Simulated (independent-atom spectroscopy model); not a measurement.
## Ag₂CO₃: electron backscattering and penetration

Material: Ag₂CO₃, density 6.074 g/cm³ (from a cell in the Crystallography Open Database). Monte Carlo simulation with 6000 electron tracks, free-atom Dirac elastic cross sections and the Joy-Luo stopping power; no straggling, secondaries or channelling.

Input settings:

```yaml
task: "sem"
elements: ["Ag", "C", "O"]
counts: [2, 1, 3]
density: 6.074   # g/cm^3
beam_energy: [3, 5, 15]   # keV
tilt: 0   # deg
```

Beam tilt 0° from the normal.

| beam (keV) | backscatter coefficient | mean exit energy / beam energy | depth holding 99 % of tracks (nm) | median deposition depth (nm) | radius holding 90 % of exits (nm) |
| --- | --- | --- | --- | --- | --- |
| 3 | 0.30 | 0.70 | 78 | 24 | 38 |
| 5 | 0.31 | 0.70 | 170 | 51 | 86 |
| 15 | 0.33 | 0.70 | 940 | 290 | 520 |

Run: 0.47 s of CPU time on 1 thread of Intel(R) Xeon(R) Processor @ 2.60GHz (shared host), peak memory 0.87 GiB.
